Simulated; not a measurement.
# How far is this ZrTiSi4 from the hull?

Level of theory: DFT PBE, scalar-relativistic, plane waves, PAW. Settings: cutoff 420 eV, Γ-centred meshes spaced at most about 0.3 Å⁻¹, and about 0.25 Å⁻¹ or finer for metals (2π included), Gaussian smearing. No spin polarisation.

The zero of energy is the elements' standard structures at the same level; no fitted shifts are applied.

All energies are static (0 K, no zero-point motion). For metals, differences of a few meV/atom aren't resolved.

The competitors are the elements and 16 reference phases of this chemical system (from databases or known types, among them Ti3Si, Ti5Si, Ti5Si3, Ti5Si4, TiSi, TiSi2, Zr2Si, Zr3Si), relaxed at the same level; other known phases may be missing.

The candidate was reached from: Ti/Zr ordered on a cell of ZrSi2.

```xyz
6
Lattice="3.6286 0.0000 0.0000 0.0000 1.8115 7.1149 0.0000 -1.8115 7.1149" Properties=species:S:1:pos:R:3 pbc="T T T"
Zr    1.8143    0.0000   12.7181
Ti    0.0000    0.0000    1.4637
Si    0.0000    0.0000    6.4442
Si    1.8143    0.0000    8.0307
Si    0.0000    0.0000   10.5735
Si    1.8143    0.0000    3.4592
```

Question: Where does it stand against these competitors?

Answer: Not stable. Its formation energy is -0.606 eV/atom. The lowest competing mixture at this composition is this:

```csv
phase,space group,source,share of atoms,ΔE_f (eV/atom)
TiSi2,Cmcm (No. 63),Materials Project,0.5000,-0.566
ZrSi2,Cmcm (No. 63),Materials Project,0.5000,-0.666
```

The mixture lies at -0.616 eV/atom, and the candidate lies 10 meV/atom above it. The candidate matches no cell in the subsets of the Crystallography Open Database and the Materials Project at hand. That margin is within the range where metastable phases are often made. Checks: no imaginary mode at Γ (other wave vectors untested). It holds Si–Si chains (shortest 2.41 Å).
